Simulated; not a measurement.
**CaTaO and its competing phases**

The calculation used DFT PBE, scalar-relativistic, plane waves, PAW. All cells share a 420 eV cutoff and Γ-centred k meshes spaced at most about 0.3 Å⁻¹ (about 0.25 or finer for metals, 2π included). No spin polarisation.

Formation energies are uncorrected and refer to the elements' standard structures at the same level (O₂ as a molecule).

All energies are static (0 K, no zero-point motion). Spin–orbit coupling, which can matter for Ta, is left out. In CaTaO P4/mmm an odd number of electrons in the primitive cell allows no gap without spin; a larger cell or a magnetic state could open one. A magnetic state wasn't ruled out in cells without spin, among them CaTaO P4/mmm.

The competitors are the elements and 12 reference phases of this chemical system (from databases or known types, among them Ca2Ta2O7, Ca4Ta2O9, CaO, CaTa2O6, CaTa4O11, Ta2O3, Ta2O5, Ta4O), relaxed at the same level; some compounds that the Crystallography Open Database lists (CaO2, Ta2O, Ta3O8) aren't among them, so the margin is a lower bound.

The candidate was reached from: LuCoC type (P4/mmm).

```xyz
3
Lattice="3.4188 0.0000 0.0000 0.0000 3.4188 0.0000 0.0000 0.0000 4.1701" Properties=species:S:1:pos:R:3 pbc="T T T"
Ca    1.7094    1.7094    2.0850
Ta    0.0000    0.0000    0.0000
O     0.0000    0.0000    2.0850
```

The lowest competing mixture at this composition:

```
phase      space group             source  share of atoms  ΔE_f (eV/atom)
   Ta                -            element          0.3333         -0.0011
  CaO  Fm-3m (No. 225)  Materials Project          0.6667          -2.947
```

The lowest database cell of Ta (-0.0011) lies slightly below the reference, hence the non-zero entry.

Question: What are the hull's energy here, the candidate's formation energy and its margin?

Answer: The hull lies at -1.965 eV/atom, the weighted sum of the last column. The candidate has -1.230 eV/atom, which is at least 0.74 eV/atom above it (0.73 eV/atom from unrounded values). The candidate matches no cell in the subsets of the Crystallography Open Database and the Materials Project at hand. The margin is far too high for a likely synthesis.
